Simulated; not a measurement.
Each is relaxed and computed with an electronic-structure code at the r²SCAN level (PAW). Which is the only one with a gap?
A) LaNi2Ge2, I4/mmm (La on 2a, Ni on 4d, Ge on 4e)
B) LaHO2, P2_1/m (La on 2e, H on 2e, O on 2e, O on 2e)
C) LaGe3Ru, I4mm (La on 2a, Ge on 2a, Ge on 4b, Ru on 2a)
D) LaNiGe3, I4mm (La on 2a, Ni on 2a, Ge on 4b, Ge on 2a)

B, LaHO2, P2_1/m (La on 2e, H on 2e, O on 2e, O on 2e). LaHO2: gap 4.40 eV (indirect); LaNi2Ge2: metal; LaGe3Ru: metal; LaNiGe3: metal. Standing as an ambient phase not checked: LaHO2, P2_1/m (La on 2e, H on 2e, O on 2e, O on 2e); LaNi2Ge2, I4/mmm (La on 2a, Ni on 4d, Ge on 4e); LaGe3Ru, I4mm (La on 2a, Ge on 2a, Ge on 4b, Ru on 2a); LaNiGe3, I4mm (La on 2a, Ni on 2a, Ge on 4b, Ge on 2a). All cells were relaxed under the symmetry of their starts (and spin orders); stability against distortions was not tested throughout. Rows with no word on spin ran without spin polarisation. Spin–orbit coupling is left out wherever it is not named.

Potentials: the later of the program's two PAW sets.
